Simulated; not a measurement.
SiSe2 (SiS2 type, space group Ibam)

```yaml
crystal:
  lattice:
    - [-3.30744, 5.63456, 2.96628]
    - [3.30744, -5.63456, 2.96628]
    - [3.30744, 5.63456, -2.96628]
  atoms:
    - { symbol: Se, position: [0.39015, 0.31084, 0.70100] }
    - { symbol: Se, position: [0.89015, 0.18916, 0.07931] }
    - { symbol: Se, position: [0.10985, 0.81084, 0.92069] }
    - { symbol: Se, position: [0.60985, 0.68916, 0.29900] }
    - { symbol: Si, position: [0.25000, 0.25000, 0.00000] }
    - { symbol: Si, position: [0.75000, 0.75000, 0.00000] }
```

In each cell atom 4 (Se, nearest neighbour Si at 2.302 Å; its periodic images, 5.9 Å or more away, move with it) moves by s·(0.577, 0.577, 0.577) (along Cartesian [111]), the rest being held.

Calculation: PBE (plane waves to 420 eV, PAW, scalar-relativistic). k mesh 6×6×6 (Γ-centred), Fermi-Dirac smearing 0.05 eV. Stress and pressure are positive under compression. F∥ is the force on the atom along that direction. F⊥ is the part of the force across the line. SiSe2 was relaxed with its symmetry unable to fall. This is the known chain structure of SiSe2, but PBE without a dispersion correction leaves the chains too far apart, so the cell is larger than the measured one.

```
s (Å)   F∥ (eV/Å)  |F⊥| (eV/Å)  P (GPa)
------  ---------  -----------  -------
-0.460     14.508        0.454     7.09
-0.368      9.524        0.628     4.91
-0.276      5.914            …     3.21
-0.184      3.294        0.470     1.88
-0.092      1.389        0.254     0.83
0.000       0.000        0.000     0.00
0.092      -1.012        0.265    -0.65
0.184      -1.749        0.522    -1.18
0.276      -2.280        0.756    -1.59
0.368      -2.656        0.958        …
0.460      -2.911        1.122    -2.17
```

Question: Complete the blanks.

Answer: 
- -0.276, |F⊥| (eV/Å): 0.611
- 0.368, P (GPa): -1.92

(A displaced cell: forces are minus the slopes of the energy, force constants its curvatures, and phonons follow from these.)
